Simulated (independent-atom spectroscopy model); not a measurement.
# Simulated characterisation of BaMgF₄

Density 4.547 g/cm³ (from a cell in the Crystallography Open Database); formula mass 238 g/mol; mass fractions Ba 57.8 %, Mg 10.2 %, F 32.0 %.

**Photoelectron survey.** Peak areas are calculated for a homogeneous solid (computed cross sections, dipole angular factors, TPP-2M paths, tabulated binding energies of the elements, no chemical shifts). The TPP-2M gap parameter is set to 0, which shortens the paths if the solid is an insulator. At this photon energy non-dipole terms are ignored and TPP-2M is extrapolated. Listed are full shells bound by more than 14 eV, with kinetic energy above 150 eV and area above 1 % of the strongest (a doublet is listed only if both partners pass the cuts on binding and kinetic energy, and then whole if its stronger partner passes 1 %); Auger lines and the 2s levels of N, O and F are left out, and shallow levels are bands in real solids.

Conditions: photon energy 9251.7 eV, 45° between source and analyser.

| binding energy (eV) | assignment | relative intensity |
| --- | --- | --- |
| 89.9 | Ba 4d5/2 | 2.0 |
| 92.6 | Ba 4d3/2 | 1.4 |
| 178.6 | Ba 4p3/2 | 6.5 |
| 192.0 | Ba 4p1/2 | 3.9 |
| 253.5 | Ba 4s | 4.7 |
| 685.4 | F 1s | 10.7 |
| 780.5 | Ba 3d5/2 | 10.0 |
| 795.7 | Ba 3d3/2 | 7.3 |
| 1063.0 | Ba 3p3/2 | 29.0 |
| 1137.0 | Ba 3p1/2 | 17.0 |
| 1293.0 | Ba 3s | 18.3 |
| 1303.0 | Mg 1s | 8.3 |
| 5247.0 | Ba 2p3/2 | 100.0 |
| 5624.0 | Ba 2p1/2 | 55.4 |
| 5989.0 | Ba 2s | 39.8 |

**Electron-excited X-ray lines.** Calculated thin-foil intensities (RBEB ionisation, xraylib yields and rates) for an ideal detector. Only a fixed set of main lines is modelled (Kα, Kβ; from Sc Lℓ, Lη, Lα, Lβ1-4,6,15, Lγ1-3; from Gd Mα and Mβ, which are rough), and Siegbahn partners within 80 eV are merged at their weighted mean. Lines under 0.5 % are left out.

Conditions: 100 keV beam, spectrum up to 20 keV.

```csv
energy (keV),assignment,relative intensity
0.677,"F Kα1,2",100.0
1.254,"Mg Kα1,2",32.5
3.954,Ba Lℓ,1.4
4.465,"Ba Lα1,2",36.0
4.827,Ba Lβ1,15.9
4.897,"Ba Lβ3,4",6.3
5.157,"Ba Lβ2,15",5.7
5.531,Ba Lγ1,2.6
5.804,"Ba Lγ2,3",1.4
```

**Electron mean free paths.** Computed with TPP-2M (inelastic) and free-atom Dirac partial waves (elastic, transport); the effective attenuation length for overlayers is L = λ(1 − 0.738 ω) with albedo ω = λ/(λ + λ_tr). The TPP-2M gap parameter is set to 0, which shortens the paths if the solid is an insulator. Both formulas are extrapolated above 2 keV.

TPP-2M valence count per formula unit: 32; free-electron plasmon energy 22.5 eV.

```tsv
energy (eV)	inelastic λ (nm)	elastic (nm)	transport (nm)	albedo	attenuation length (nm)
200	0.680	0.484	1.45	0.319	0.520
500	1.21	0.797	3.66	0.248	0.986
700	1.53	0.969	5.42	0.221	1.28
907	1.86	1.13	7.48	0.199	1.59
1400	2.60	1.49	13.2	0.165	2.28
2330	3.89	2.09	26.6	0.128	3.53
5000	7.29	3.53	81.3	0.082	6.85
8000	10.8	4.96	167	0.061	10.3
```

**Photon attenuation.** Calculated by the mixture rule from the Elam, Ravel and Sieber tables (narrow beam).

| hν (keV) | μ/ρ (cm²/g) | half-value layer (mm) | photo (%) | coherent (%) | incoherent (%) |
| --- | --- | --- | --- | --- | --- |
| 5 | 176.5 | 0.00864 | 98.1 | 1.8 | 0.0 |
| 15 | 38.12 | 0.0400 | 96.6 | 3.1 | 0.3 |
| 17.48 | 25.26 | 0.0603 | 95.6 | 3.9 | 0.4 |
| 36.7 | 3.511 | 0.434 | 86.3 | 10.2 | 3.5 |
| 80 | 2.363 | 0.645 | 90.4 | 4.3 | 5.2 |
| 100 | 1.334 | 1.14 | 85.8 | 5.2 | 9.0 |
| 150 | 0.5081 | 3.00 | 71.4 | 6.6 | 22.0 |
| 356 | 0.1255 | 12.1 | 26.0 | 5.4 | 68.6 |
| 378 | 0.1181 | 12.9 | 23.6 | 5.1 | 71.3 |
| 686 | 0.07436 | 20.5 | 8.6 | 2.5 | 88.9 |
